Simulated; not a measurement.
SiO2 in space group P3_121 (No. 152; Si on 3b, O on 6c) under volume change, PBEsol (plane waves, PAW), shape and atoms relaxed at each volume.

| V (Å³/atom) | E − E(relaxed) (meV/atom) | P (GPa) | gap on the k-mesh (eV) |
|---|---|---|---|
| 11.663 | 12.9 | 3.95 | 5.98 |
| 12.048 | ___ | ___ | ___ |
| 12.432 | 1.3 | 1.09 | 5.81 |
| 12.817 | 0.0 | 0.01 | 5.73 |
| 13.201 | 1.0 | -0.83 | 5.66 |
| 13.586 | ___ | ___ | ___ |
| 13.970 | 8.1 | -2.06 | 5.49 |

### Question
Some entries are withheld; supply them.

### Answer

- 13.586, E − E(relaxed) (meV/atom): 3.8
- 13.586, P (GPa): -1.59
- 13.586, gap on the k-mesh (eV): 5.59
- 12.048, E − E(relaxed) (meV/atom): 5.4
- 12.048, P (GPa): 2.38
- 12.048, gap on the k-mesh (eV): 5.89

### Question
What does a third-order Birch–Murnaghan fit give for V₀, B₀ and B′?

### Answer
V₀ = 12.82 Å³/atom, B₀ = 31.5 GPa, B′ = 5.9.

### Question
How does the gap respond to pressure near equilibrium?

### Answer
dE_g/d ln V ≈ -2.7 eV, so dE_g/dP = −(dE_g/d ln V)/B₀ ≈ 85 meV/GPa (for the gap sampled on this mesh).

The cell was relaxed with PBEsol under the symmetry of its start.

Potentials: the later of the program's two PAW sets.
